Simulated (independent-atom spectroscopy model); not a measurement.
**SrCo₂P₂: calculated X-ray and electron spectroscopy data**

Density 5.315 g/cm³ (from a cell in the Crystallography Open Database); formula mass 267 g/mol; mass fractions Sr 32.8 %, Co 44.1 %, P 23.2 %.

**Photoelectron survey.** Simulated survey. Each area is atoms × Dirac-Hartree-Slater cross section × dipole angular factor (unpolarised light) × TPP-2M mean free path, with flat transmission and tabulated elemental binding energies, so there are no chemical shifts. The TPP-2M gap parameter is set to 0, which shortens the paths if the solid is an insulator. The tabulated P 2p energy lies about 5 eV above that of elemental phosphorus, near the values of phosphates. Listed are full shells bound by more than 14 eV, with kinetic energy above 150 eV and area above 1 % of the strongest (a doublet is listed only if both partners pass the cuts on binding and kinetic energy, and then whole if its stronger partner passes 1 %); Auger lines and the 2s levels of N, O and F are left out, and shallow levels are bands in real solids.

Conditions: photon energy 1486.7 eV, 90° between source and analyser.

| binding energy (eV) | assignment | relative intensity |
| --- | --- | --- |
| 16.2 | P 3s | 1.7 |
| 20.1 | Sr 4p3/2 | 3.7 |
| 21.6 | Sr 4p1/2 | 1.9 |
| 38.9 | Sr 4s | 2.2 |
| 58.9 | Co 3p3/2 | 17.6 |
| 59.9 | Co 3p1/2 | 9.1 |
| 101.0 | Co 3s | 12.1 |
| 134.2 | Sr 3d5/2 | 18.5 |
| 135.3 | P 2p3/2 | 9.8 |
| 136.0 | Sr 3d3/2 | 12.8 |
| 136.2 | P 2p1/2 | 5.0 |
| 189.3 | P 2s | 16.8 |
| 270.0 | Sr 3p3/2 | 27.7 |
| 280.3 | Sr 3p1/2 | 14.1 |
| 358.7 | Sr 3s | 12.0 |
| 778.1 | Co 2p3/2 | 100.0 |
| 793.2 | Co 2p1/2 | 50.8 |
| 925.1 | Co 2s | 37.3 |

**Photon attenuation.** Calculated by the mixture rule from the Elam, Ravel and Sieber tables (narrow beam).

```
hν (keV)  μ/ρ (cm²/g)  half-value layer (mm)  photo (%)  coherent (%)  incoherent (%)
       5        267.3                0.00488       99.0           1.0             0.0
   8.048        195.6                0.00667       99.1           0.9             0.0
      40        5.157                  0.253       93.5           4.0             2.5
      50        2.797                  0.466       90.2           5.1             4.7
      80       0.8218                   1.59       76.5           7.7            15.8
     101       0.4809                   2.71       65.0           8.7            26.3
     200       0.1609                   8.10       25.0           7.4            67.7
     557      0.07947                   16.4        2.9           2.0            95.1
     615      0.07555                   17.3        2.4           1.8            95.8
   661.7      0.07280                   17.9        2.1           1.6            96.3
```

**X-ray fluorescence.** Simulated primary fluorescence of a thick homogeneous sample (Sherman equation, xraylib cascade cross sections); no secondary enhancement or detector response. Only a fixed set of main lines is modelled (Kα, Kβ; from Sc Lℓ, Lη, Lα, Lβ1-4,6,15, Lγ1-3; from Gd Mα and Mβ, which are rough), and Siegbahn partners within 80 eV are merged at their weighted mean. Lines under 1 keV or 0.3 % are left out.

Conditions: 12 keV photons, incidence 30°, take-off 60° from the surface.

```
energy (keV)  assignment  relative intensity  depth (μm)
       6.925    Co Kα1,2               100.0         7.1
       7.649    Co Kβ1,3                15.3         8.1
```

The depth is the 1/e sampling depth of each line in this geometry.

**Electron mean free paths.** Calculated: TPP-2M for λ, Dirac partial waves of free atoms for elastic scattering, and the effective attenuation length L = λ(1 − 0.738 ω), ω being the single-scattering albedo. The TPP-2M gap parameter is set to 0, which shortens the paths if the solid is an insulator. Both formulas are extrapolated above 2 keV.

TPP-2M valence count per formula unit: 30; free-electron plasmon energy 22.2 eV.

```
energy (eV)  inelastic λ (nm)  elastic (nm)  transport (nm)  albedo  attenuation length (nm)
        100             0.499         0.263           0.726   0.407                    0.349
        300             0.833         0.460            1.55   0.350                    0.618
        719              1.51         0.754            4.10   0.270                     1.21
       1000              1.93         0.917            6.25   0.236                     1.60
       1400              2.50          1.13            9.87   0.202                     2.13
       2000              3.32          1.41            16.3   0.169                     2.90
       7880              10.3          3.70             135   0.071                     9.72
      10000              12.6          4.42             197   0.060                     12.0
```
